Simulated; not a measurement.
Cs₂O₂, in the lowest among the structures calculated here: Immm (No. 71), oI8; a = 4.3780 Å, b = 6.5871 Å, c = 7.6452 Å, α = 90.00°, β = 90.00°, γ = 90.00°; Cs 4i (0.000, 0.000, 0.257); O 4g (0.000, 0.385, 0.000). Method: PBE (plane waves to 420 eV, PAW, scalar-relativistic). Element references, the lowest calculated here: Cs (Im-3m), O (C2/m, ferromagnetic, forced by one molecule a cell; α-O2 is antiferromagnetic); gases are represented by their molecular solids.

Q: Predict the formation energy of this Immm form of Cs2O2 from the elements from PBE.

A: -0.99 eV/atom.

Static energies, no anion corrections, no zero-point energy. Values are rounded to 0.01 eV/atom. The relaxed cell holds bonded O–O pairs (1.51 Å). The compounds carry no spin polarisation.
